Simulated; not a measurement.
RbHgF$_{3}$ (cubic perovskite, Pm-3m) at seven volumes, the unnamed program at the PBEsol level (PAW), scaled uniformly. One row is withheld.

| V (Å³/atom) | P (GPa) | gap on the k-mesh (eV) |
|---|---|---|
| 16.963 | 6.89 | 0.35 |
| 17.523 | 4.16 | 0.38 |
| 18.082 | 1.89 | 0.41 |
| 18.641 | 0.00 | 0.44 |
| 19.200 | -1.58 | 0.46 |
| 19.760 | ? | ? |
| 20.319 | -3.98 | 0.49 |

Task: Fit the shown pressures and predict the withheld one.

Result: Third-order Birch–Murnaghan: P = (3/2)B₀(x^(7/2) − x^(5/2))[1 + (3/4)(B′ − 4)(x − 1)] with x = (V₀/V)^(2/3). Least squares on the six rows gives V₀ = 18.641 Å³/atom, B₀ = 57.47 GPa, B′ = 5.08. At V = 19.760, x = 0.9619 and P = -2.89 GPa. The run itself gave -2.89 GPa.

Task: Do the same for the gap.

Result: A parabola in y = ln(V/V₀) gives E_g = 0.44 + (0.8)y + (-2)y² eV; at y = 0.0583 that is 0.48 eV. The run gave 0.47 eV.

The workflow started from a Materials Project entry (that database holds measured and hypothetical structures alike); the Crystallography Open Database files this formula in space group No. 221, but the cells were not matched. Its standing as an ambient phase is unchecked. The PBEsol relaxation kept the symmetry of its start; its stability against distortions is not shown here. Spin–orbit coupling is left out wherever it is not named.

Potentials: the later of the program's two PAW sets.
